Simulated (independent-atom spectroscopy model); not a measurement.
Simulated for a thin foil from relativistic binary-encounter-Bethe cross sections with tabulated yields, Coster-Kronig feeding and branching; no absorption or detector response. Only a fixed set of main lines is modelled (Kα, Kβ; from Sc Lℓ, Lη, Lα, Lβ1-4,6,15, Lγ1-3; from Gd Mα and Mβ, which are rough), and Siegbahn partners within 80 eV are merged at their weighted mean. Lines under 0.5 % are left out. Conditions: 60 keV beam, spectrum up to 40 keV.

Problem. Which composition gives this spectrum?

```
energy (keV)  relative intensity
       0.525               100.0
       0.884                 2.6
       0.907                0.92
       1.012                46.1
       1.035                17.9
       1.107                 2.4
       2.010                40.1
       2.136                 1.8
       3.690                20.8
       4.013                 2.6
       8.631                31.4
       9.572                 4.3
```

In this model the signal per atom, relative to the largest, is 0.542 for the peak at 0.525, 1.00 for the peak at 1.012, 0.869 for the peak at 2.010, 0.903 for the peak at 3.690.

A. Ca₂ZnP₂O₁₀
B. Ca₂Zn₃P₂O₆
C. Ca₂Zn₂P₄O₉
D. CaZn₂P₂O₈

Solution. D. Assignments: 0.525 O Kα1,2, 0.884 Zn Lℓ, 0.907 Zn Lη, 1.012 Zn Lα1,2, 1.035 Zn Lβ1, 1.107 Zn Lβ3,4, 2.010 P Kα1,2, 2.136 P Kβ1,3, 3.690 Ca Kα1,2, 4.013 Ca Kβ1,3, 8.631 Zn Kα1,2, 9.572 Zn Kβ1,3. Intensity over signal per atom gives O 100.0/0.542 ≈ 180, Zn 46.1/1.00 ≈ 46, P 40.1/0.869 ≈ 46, Ca 20.8/0.903 ≈ 23, in the ratio 8 : 2 : 2 : 1.
